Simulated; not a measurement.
TlF:
```
TlF
1.0
    6.17303     0.00000     0.00000
    0.00000     5.61208     0.00000
    0.00000     0.00000     5.19053
Tl F
4 4
Cartesian
  1.55524   2.84015   1.29763
  4.61779   2.77193   3.89290
  1.55524   5.57797   3.89290
  4.61779   0.03411   1.29763
  5.31524   3.21213   1.29763
  0.85779   2.39994   3.89290
  5.31524   5.20598   3.89290
  0.85779   0.40610   1.29763
```

Tensor components refer to the Cartesian frame of this cell.

Problem. Give the high-frequency dielectric tensor and the Born effective charge tensors of the independent atoms from DFPT, DFT-r²SCAN+D4 with PAW potentials.

Solution. 
ε∞:
```
3.93  0.00  0.00
0.00  3.95  0.00
0.00  0.00  4.00
```
Z* of atom 1 (Tl), rows: field, columns: displacement, in e:
```
1.88  0.19  0.00
0.10  1.67  0.00
0.00  0.00  1.73
```
Z* of atom 5 (F), rows: field, columns: displacement, in e:
```
-1.88   0.30   0.00
 0.33  -1.67   0.00
 0.00   0.00  -1.73
```

Static charges for comparison (Bader): Tl1 +0.80, F5 -0.80 e. Born charges measure polarisation by displacement and can exceed these by far.

Space group Pbcm. The first step of the workflow began from a Materials Project structure, measured or hypothetical; the Crystallography Open Database files this formula in space group No. 57, but the cells were not matched. Whether it is the stable phase at ambient conditions was not checked. The r²SCAN+D4 relaxation kept the symmetry of its start; whether a distortion lowers the energy is not shown. Spin–orbit coupling is left out wherever it is not named.

Potentials: the earlier of the program's two PAW sets.
